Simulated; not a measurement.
Input file:

```yaml
crystal:
  lattice:
    - [3.944222775, 0.0, 0.0]
    - [0.0, 3.944222775, 0.0]
    - [0.0, 0.0, 3.944222775]
  atoms:
    - { symbol: Ti, position: [0.0, 0.0, 0.0] }
    - { symbol: Os, position: [0.5, 0.5, 0.0] }
    - { symbol: Os, position: [0.5, 0.0, 0.5] }
    - { symbol: Os, position: [0.0, 0.5, 0.5] }
basis:
  ecutwfc: 420
kpoints:
  mp_grid: { grid: [12, 12, 12] }
hamiltonian:
  xc: pbe
scf:
  occupations: { method: gaussian, width: 0.1 }
output:
  forces: true
  stress: true
  eigenvalues: true
```

Run as
```bash
dft run input.yaml --threads 1 --pin off --max-ram 1331MiB --backend cpu --events-out ev --progress --plain --runs-dir out
```

Computed with an electronic-structure code, DFT PBE, scalar-relativistic, plane waves, PAW.

Part of what the program printed, abridged:

```
Pseudopotentials: kind: paw
Pseudopotential: Ti, paw, valence charge 12, recommended cutoff 420 eV (normal)
Pseudopotential: Os, paw, valence charge 16, recommended cutoff 420 eV (normal)
Functional definition: PBE
Crystal: 4 atoms, lattice volume = 61.360 Å³
Basis set: ecut = 420 eV, 1213 PW (Γ), exchange–correlation on 54×54×54 points (8 copies of the dense FFT grid, shifted against one another)
Bands: 36, of which v1, the nominal top of the filled ones, is band 30 counted from 1 (29 counted from 0)
Symmetry: 48 space group operations
Space group: Pm-3m (ITA 221), of the structure as read, at distance tolerance 3.9e-5 Å
k-points: 84 of 1728
Initial density: superposition of atomic densities (neutral atoms: chi_scale 0, normalization atom), corrected by the library's trained network
Initial wavefunctions: pseudopotential atomic-orbital guess
Functional: x = pbe(κ = 0.804, μ = 0.21951497), c = pbe(β = 0.06672455)
SCF iter   1: F=—  HF=-36653.687635 eV  |F-HF|=—  |Δ(HF+E_count)|=         —  Δρ=4.48e-3  dr2=8.40e-3  ethr=1.77e-3  ⟨swp⟩=4.2  Hψ=9310  notcnv=0
SCF iter   2: F=—  HF=-36653.690075 eV  |F-HF|=—  |Δ(HF+E_count)|=   2.44e-3  Δρ=2.39e-3  dr2=1.92e-3  ethr=1.40e-5  ⟨swp⟩=2.0  Hψ=4645  notcnv=0
SCF iter   3: F=—  HF=-36653.690509 eV  |F-HF|=—  |Δ(HF+E_count)|=   4.34e-4  Δρ=3.43e-4  dr2=3.72e-5  ethr=3.20e-6  ⟨swp⟩=2.1  Hψ=3426  notcnv=0
SCF iter   4: F=—  HF=-36653.690599 eV  |F-HF|=—  |Δ(HF+E_count)|=   9.01e-5  Δρ=6.17e-5  dr2=2.22e-6  ethr=6.19e-8  ⟨swp⟩=2.6  Hψ=4988  notcnv=0
SCF iter   5: F=—  HF=-36653.690599 eV  |F-HF|=—  |Δ(HF+E_count)|=   1.72e-7  Δρ=1.46e-5  dr2=1.42e-7  ethr=3.70e-9  ⟨swp⟩=2.1  Hψ=4175  notcnv=0
SCF iter   6: F=-36653.690599 eV  HF=-36653.690599 eV  |F-HF|=5.54e-9  |Δ(HF+E_count)|=   3.63e-8  Δρ=3.42e-6  dr2=8.05e-9  ethr=1.67e-10  ⟨swp⟩=5.8  Hψ=10260  notcnv=0
SCF 1 converged in 6 iterations: F = -36653.690599 eV  dr2 = 8.05e-9
SCF converged after 6 iterations
Free energy (F): -36653.690599 eV
Harris-Foulkes:  -36653.690599 eV  (|F-HF|=5.54e-9)
Internal energy: -36653.659911 eV  (E = F + TS)
E sigma→0 (E₀):  -36653.675255 eV
Entropy (-TS):   -0.030687 eV (-7.672 meV/atom)
Fermi energy:    20.878119 eV
--- Per-component energies (eV) ---
  E_band       = -467.883880
  E_kinetic    = 1952.384198
  E_local      = -3442.915743  (includes V_loc(G=0)·N_el)
  E_nonlocal   = -0.151001
  E_hartree    = 1395.560979
  E_xc         = -895.477951
  E_vxc        = -971.235160  (∫ρ·V_xc dr)
  E_paw        = -28081.342869  (= ΣΔE_a)
  E_vpaw       = -797.090471  (= ΣTr[D̂ρ^β])
  E_aug_tail   = -0.000075  (compensation charges beyond the density's cutoff)
  E_ewald      = -7581.717450
  E_smearing   = -0.030687  (= −TS)
--- Forces (eV/Å), atoms counted from 1 ---
  atom   1  Ti     0.00000000     0.00000000     0.00000000
  atom   2  Os     0.00000000     0.00000000     0.00000000
  atom   3  Os     0.00000000     0.00000000     0.00000000
  atom   4  Os     0.00000000     0.00000000     0.00000000
--- Stress (GPa, compression-positive) ---
      -13.008514       0.000000       0.000000
        0.000000     -13.008514       0.000000
        0.000000       0.000000     -13.008514
  P = ⅓ Tr σ = -13.0085 GPa (-130.085 kbar)
--- Band table (eV; the first three rows and the last of 84) ---
  k-point 0: bands = ["-64.9809", "-64.9149", "-64.9149", "-35.6432", "-24.6574", "-24.6574", "-24.6574", "-24.2661", "-24.2661", "-24.2661", "-24.1232", "-24.1232", "-24.1232", "-11.8982", "-11.8982", "-11.8982", "11.8837", "14.8428", "15.4375", "15.4375", "15.8347", "15.8347", "15.8347", "19.4868", "19.4868", "19.4868", "21.7886", "21.7886", "23.4317", "23.6589", "23.6589", "23.6589", "24.0153", "24.0153", "24.0153", "24.2651"]
  k-point 1: bands = ["-64.9799", "-64.9159", "-64.9149", "-35.6433", "-24.6524", "-24.6524", "-24.6490", "-24.2676", "-24.2676", "-24.2666", "-24.1326", "-24.1268", "-24.1268", "-11.9005", "-11.8988", "-11.8988", "11.9790", "14.9083", "15.4726", "15.5218", "15.8726", "15.8980", "15.8980", "19.4137", "19.5236", "19.5236", "21.6866", "21.8078", "22.8120", "22.8120", "23.2711", "23.3123", "24.0157", "24.1785", "24.2108", "24.3035"]
  k-point 2: bands = ["-64.9770", "-64.9188", "-64.9149", "-35.6434", "-24.6383", "-24.6383", "-24.6245", "-24.2725", "-24.2725", "-24.2680", "-24.1601", "-24.1366", "-24.1366", "-11.9068", "-11.9003", "-11.9003", "12.2590", "15.0946", "15.5678", "15.7685", "15.9835", "16.0864", "16.0864", "19.2084", "19.6232", "19.6232", "21.3908", "21.8111", "21.8111", "21.8587", "22.3532", "22.9501", "23.9118", "23.9872", "23.9872", "24.0167"]
  k-point 83: bands = ["-64.9366", "-64.9366", "-64.9366", "-35.6415", "-24.8853", "-24.5475", "-24.5475", "-24.5475", "-24.2060", "-24.2060", "-24.0843", "-24.0843", "-24.0843", "-11.9064", "-11.9064", "-11.9064", "14.9022", "14.9022", "14.9022", "15.4902", "18.5419", "18.5419", "18.5419", "19.2906", "19.2906", "19.2906", "20.1030", "20.1030", "20.9481", "21.3866", "21.3866", "21.3866", "23.4405", "23.4405", "23.4405", "24.2323"]
```

The run converged.

Spin–orbit coupling is left out, which can shift energies with elements as heavy as these. Spin polarisation was left out, and a magnetic state may lie lower.

Time and hardware: the PBE single point behind this (4 atoms in its input) took 13 s (wall time) on one thread (processor not recorded). The program was a development build.
